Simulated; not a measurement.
Task: Monolayer W₂H₂NO₂ (M2XT2 MXene (fcc sites)-type, P-3m1 in the vacuum cell, 7 atoms) is relaxed with r²SCAN+D4 (plane waves, PAW). What in-plane lattice and thickness result?

Result: a = 2.782 Å; 7.86 Å between the outermost nuclei.

Electronic character: metallic. Work function: 2.57 eV. Gap with spin–orbit coupling: none.

The layer was typed in or built on a layer type; whether it exists free-standing was not checked. The cell was relaxed with r²SCAN+D4 under the symmetry of its start; whether a distortion lowers the energy is not shown. The workflow began spin-polarised and lost its moments. No Hubbard U is applied. Spin–orbit coupling is left out wherever it is not named.

Potentials: the later of the program's two PAW sets.
